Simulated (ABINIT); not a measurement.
ABINIT input for Li6Br3N, PBE with JTH PAW datasets:

```
pp_dirpath "./pseudo"
pseudos "Li.GGA_PBE-JTH.xml, Br.GGA_PBE-JTH.xml, N.GGA_PBE-JTH.xml"

acell 3*1.0 angstrom
rprim
    0.000000000000     4.522310000000     4.522310000000
    4.522310000000     0.000000000000     4.522310000000
    4.522310000000     4.522310000000     0.000000000000
ntypat 3
znucl 3 35 7
natom 10
typat 1 1 1 1 1 1 2 2 2 3
xred
    0.712450000000     0.712450000000     0.287550000000
    0.287550000000     0.287550000000     0.712450000000
    0.287550000000     0.712450000000     0.712450000000
    0.712450000000     0.287550000000     0.287550000000
    0.712450000000     0.287550000000     0.712450000000
    0.287550000000     0.712450000000     0.287550000000
    0.250000000000     0.250000000000     0.250000000000
    0.750000000000     0.750000000000     0.750000000000
    0.000000000000     0.000000000000    -0.000000000000
    0.500000000000     0.500000000000     0.500000000000
tolsym 1e-5
chksymtnons 0
chkprim 0

ecut 25
pawecutdg 50
pawovlp 20
ngkpt 5 5 5
nshiftk 1
shiftk 0 0 0
nband 25
occopt 7
tsmear 0.001
diemac 8
tolvrs 1e-10
nstep 90

nucefg 2
quadmom 0.0401 0.313 0.0204
nucfc 1
prtwf 0
prtden 0
prteig 0
prtebands 0
prtgsr 0
```

The cell comes from the Materials Project (a computed structure). It is Li6Br3N in Fm-3m; whether this form has been observed was not checked. Stability against distortions was not tested. Forces on the atoms reach 0.15 eV/Å at this level.

Each row changes or adds one setting. The quadmom values are sizes without sign and don't touch the SCF cycle. The limit is 90 steps. Cost ratios are rough, from a shared machine.  

```json
[
 {"setting typed": "as in the input", "SCF steps": "17", "k-points": "10", "converged": "yes", "rough cost ratio": "about 1"},
 {"setting typed": "diemac = 1", "SCF steps": "22", "k-points": "10", "converged": "yes", "rough cost ratio": "about 1"},
 {"setting typed": "diemac = 2", "SCF steps": "17", "k-points": "10", "converged": "yes", "rough cost ratio": "about 1"},
 {"setting typed": "diemac = 40", "SCF steps": "18", "k-points": "10", "converged": "yes", "rough cost ratio": "about 1"},
 {"setting typed": "diemix = 0.4", "SCF steps": "21", "k-points": "10", "converged": "yes", "rough cost ratio": "about 1"},
 {"setting typed": "iscf = 12", "SCF steps": "90", "k-points": "10", "converged": "no", "rough cost ratio": "4"},
 {"setting typed": "iscf = 7", "SCF steps": "19", "k-points": "10", "converged": "yes", "rough cost ratio": "about 1"},
 {"setting typed": "kptopt = 2", "SCF steps": "19", "k-points": "63", "converged": "yes", "rough cost ratio": "7"},
 {"setting typed": "nline = 2", "SCF steps": "23", "k-points": "10", "converged": "yes", "rough cost ratio": "about 1"},
 {"setting typed": "npulayit = 12", "SCF steps": "18", "k-points": "10", "converged": "yes", "rough cost ratio": "about 1"},
 {"setting typed": "npulayit = 2", "SCF steps": "20", "k-points": "10", "converged": "yes", "rough cost ratio": "about 1"}
]
```

Fewest SCF steps among converged rows: 17 (as in the input, diemac = 2); most steps: 90 (iscf = 12). Steps of different solvers differ in work.
